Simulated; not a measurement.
Data:

CuCl (zinc blende, space group No. 216), a = b = c = 5.2900 Å, α = β = γ = 90.00°; the cell used has 2 atoms.

This is the PBEsol-relaxed structure.

Problem. All from PBEsol in a plane-wave PAW code, unless another level is named. Give the electronic dielectric constant ε∞ (DFPT).

Solution. 5.59.

Problem. Predict the largest static χ(2) component.

Solution. 250 pm/V.

Problem. Next, the Born charges (a third of the trace)?

Solution. Cu +1.05, Cl -1.05 e.

Space group F-43m (zinc blende). Symmetry was held in the PBEsol relaxation. The run is not spin-polarised.

Potentials: the later of the program's two PAW sets.
